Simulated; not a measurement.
# TlBi: what symmetry allows forces and stress to be

```
Tl Bi
1.0
     4.09921   -0.07983   -0.07983
    -0.07983    4.09921   -0.07983
    -0.07983   -0.07983    4.09921
Tl Bi
1 1
Direct
  0.00868 0.00868 0.00868
  0.49132 0.49132 0.49132
```

Method: DFT PBEsol, scalar-relativistic, plane waves, PAW.

Plane waves to 420 eV, a k mesh through Γ of 9×9×9 on the computed 2-atom cell and Gaussian smearing (0.10 eV); no spin polarisation.

This distorted cell has space group R3m, with 6 operations.

Problem. Without a calculation: in which directions can each atom feel a force?

Solution. A force must be left unchanged by every operation that keeps its atom in place, so it lies in the space that those operations leave fixed. Atoms that the group maps onto each other feel forces of one size.
```json
{"atom": "Tl1", "site symmetry": "3m", "operations at the site": "6", "equivalent to atom": "1", "allowed force (Cartesian)": "along (0.58, 0.58, 0.58)"}
{"atom": "Bi2", "site symmetry": "3m", "operations at the site": "6", "equivalent to atom": "2", "allowed force (Cartesian)": "along (0.58, 0.58, 0.58)"}
```

That leaves 2 independent force components of 6, tied by 1 condition that the forces sum to zero, so 1 remains. A relaxation in this cell that keeps the symmetry moves the atoms in these directions alone.

Problem. And the stress tensor?

Solution. It must be invariant under the point group, which leaves 2 independent components: xx = yy, xx = zz, yy = zz, yz = xz, yz = xy, xz = xy.

Problem. Do the computed values obey this?

Solution. Yes. Forces (eV/Å):
```
Tl1 -0.075 -0.075 -0.075
Bi2  0.075  0.075  0.075
```

Stress (GPa, compression positive, xx yy zz yz xz xy): -4.63 -4.63 -4.63 0.64 0.64 0.64. The program imposes the same operations on density, forces and stress, so this confirms the analysis and is no independent test of the calculation.

Spin–orbit coupling is left out, which can shift energies with elements as heavy as these.

Run time: the PBEsol single point behind this (2 atoms in its input) took 17 s of wall time on one thread (processor not recorded). The command was `dft run input.yaml --threads 1 --pin off --max-ram 1331MiB --backend cpu --events-out ev --progress --plain --runs-dir out`. The program was a development build.
